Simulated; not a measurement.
## A decomposition energy, worked out: ErH

Level of theory: DFT PBE, scalar-relativistic, plane waves, PAW, and for the lanthanide a 4f-in-core norm-conserving potential. Settings: cutoff 770 eV, Γ-centred meshes spaced at most about 0.3 Å⁻¹, and about 0.25 Å⁻¹ or finer for metals (2π included), Gaussian smearing. No spin polarisation.

The zero of energy is the elements' standard structures at the same level (H₂ as a molecule); no fitted shifts are applied.

Temperature and zero-point effects are left out. With hydrogen, zero-point motion can shift formation energies by some tens of meV/atom.

A trial structure of ErH (reached from: random cell; relaxed: space group P4/mmm (No. 123), a = 3.205 Å, c = 3.474 Å) has a formation energy of 0.046 eV/atom. At its composition the lowest mixture among the elements and 2 reference phases computed alike (others may be missing) consists of these:

```
       phase   source  ΔE_f (eV/atom)
  Er (solid)  element           0.000
ErH2 (Fm-3m)      COD          -0.688
```

Problem. Write the balanced decomposition and find its energy per atom, per formula unit and per mole of formula units.

Solution. Balancing Er and H gives 2 ErH → Er + ErH2. The left side holds 4 atoms, and the products take 1/4 (Er) and 3/4 (ErH2) of them. The mixture therefore lies at 1/4 × (0.000) + 3/4 × (-0.688) = -0.516 eV/atom. The reaction energy is -0.516 − (0.046) = -0.562 eV/atom. Times 2 atoms that is -1.124 eV per ErH, and times 96.485 it is -108 kJ per mole of ErH. Decomposition is downhill, so the trial structure is unstable against this mixture.

The lanthanide is trivalent by construction, without f bands, f moments or other valences. The reference runs of the other elements, and any phases without the lanthanide, used 420 eV, which shifts energies against them by under 10 meV/atom. The lanthanide's reference is the lowest of its hcp, dhcp and fcc cells.
